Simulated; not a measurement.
ReC:
```xyz
2
Lattice="2.6695 0.0000 0.0000 0.0000 2.6695 0.0000 0.0000 0.0000 2.6695" Properties=species:S:1:pos:R:3 pbc="T T T"
Re     0.0000     0.0000     0.0000
C      1.3347     1.3347     1.3347
```

Relaxed with PBEsol. Special points in fractions of this cell's reciprocal vectors: Γ (0.000, 0.000, 0.000); X (0.000, 0.500, 0.000); M (0.500, 0.500, 0.000); R (0.500, 0.500, 0.500).

Q: List the band energies nearest the Fermi level at these points for the unnamed program at the PBEsol with spin–orbit coupling level (PAW).

A: In eV from the Fermi level; about four levels below and three above (degenerate sets whole), none deeper than 8.9 eV; points with the same levels are listed once.

```
k                    below                above
-  -----------------------  -------------------
Γ  -0.08 -0.08 -0.08 -0.08  1.48 1.48 1.48 1.48
X  -4.31 -4.31 -4.07 -4.07  2.20 2.20 3.57 3.57
M  -1.28 -1.28 -0.95 -0.95  1.05 1.05 2.77 2.77
R              -8.28 -8.28  4.54 4.54 4.54 4.54
```

Space group Pm-3m (CsCl type). The cell is a constructed one: a structure type filled with these elements; neither database checked (COD, Materials Project) lists it. Whether it is the stable phase at ambient conditions was not checked. The PBEsol relaxation kept the symmetry of its start. At this level the phase is dynamically unstable (imaginary phonons). The run is not spin-polarised.

Potentials: the earlier of the program's two PAW sets. The files were generated under PBE; for other functionals the program regenerates the frozen cores, and for LDA and PBEsol the local potential too.
